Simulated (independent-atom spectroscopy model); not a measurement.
Simulated ion backscattering from a thin film (Rutherford cross sections with L'Ecuyer screening, mean atomic weights, no energy loss or resonances); ideal resolution, and atoms about as light as the ion give no peak. Conditions: 0.2 MeV ¹H ions, scattering angle 150°.

Question: Which composition gives this spectrum?

| energy (keV) | relative intensity |
| --- | --- |
| 158.1 | 5.9 |
| 186.8 | 8.2 |
| 193.9 | 33.3 |
| 195.1 | 100.0 |

In this model the signal per atom, relative to the largest, is 0.0170 for the peak at 158.1, 0.165 for the peak at 186.8, 0.666 for the peak at 193.9, 1.00 for the peak at 195.1.

A. Eu₂MnSbO₇
B. Eu₂Mn₃SbO₁₄
C. Eu₂Mn₃Sb₃O₁₄
D. Eu₂Mn₂SbO₉

Answer: A. Assignments: 158.1 O, 186.8 Mn, 193.9 Sb, 195.1 Eu. Intensity over signal per atom gives O 5.9/0.0170 ≈ 350, Mn 8.2/0.165 ≈ 50, Sb 33.3/0.666 ≈ 50, Eu 100.0/1.00 ≈ 100, in the ratio 7 : 1 : 1 : 2.
